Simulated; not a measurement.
Computed scan of one atom of the cell: Mg2Ge (anti-fluorite)

Mg2Ge (anti-fluorite)

```
CELL_PARAMETERS angstrom
      0.00000     3.18361     3.18361
      3.18361     0.00000     3.18361
      3.18361     3.18361     0.00000
ATOMIC_POSITIONS crystal
  Ge 0.00000 0.00000 0.00000
  Mg 0.25000 0.25000 0.25000
  Mg 0.75000 0.75000 0.75000
```

In this cell atom 3 (Mg, nearest neighbour Ge at 2.757 Å; its periodic images, 4.5 Å or more away, move with it) is moved by s along Cartesian z, unit vector (0.000, 0.000, 1.000); all other atoms and the cell stay fixed.

These are r2SCAN (plane waves to 500 eV, PAW, scalar-relativistic) values and carry that method's errors. k mesh 7×7×7 (Γ-centred), Fermi-Dirac smearing 0.05 eV. Energies are smeared free energies. Compression counts positive. As the smearing reaches across the gap at some points, energies and forces of such displacements shift with the k mesh and the smearing. F∥ is the force on the atom along that direction. Mg2Ge was relaxed with its symmetry unable to fall. ΔE is measured from the undisplaced structure.

```tsv
s (Å)	ΔE (meV/cell)	P (GPa)	F∥ (eV/Å)
-0.550	692	3.6	2.634
-0.440	435	2.3	2.037
-0.330	242	1.3	1.489
-0.220	106	0.6	0.975
-0.110	26	0.1	0.482
0.000	0	0.0	0.000
0.110	26	0.1	-0.482
0.220	106	0.6	-0.975
0.330	242	1.3	-1.489
0.440	435	2.3	-2.037
0.550	692	3.6	-2.634
```

What the scan shows:

| Quantity | Result |
|---|---|
| Energy at s = 0.550 Å | 692 meV/cell |
| Force along the line at s = -0.550 Å | 2.63 eV/Å |
| Symmetry of the curve | even: the same for both signs |
| Shape of the curve | a single well with its minimum at or next to zero displacement |
| Force constant k = d²E/ds² at s = 0 (finite differences) | 4.36 eV/Å² |
| Harmonic estimate at the end of the scan | ½ks² = 660 meV/cell against the computed 692 meV/cell, so the well is close to harmonic there |

(A displaced cell: forces are minus the slopes of the energy, force constants its curvatures, and phonons follow from these.)
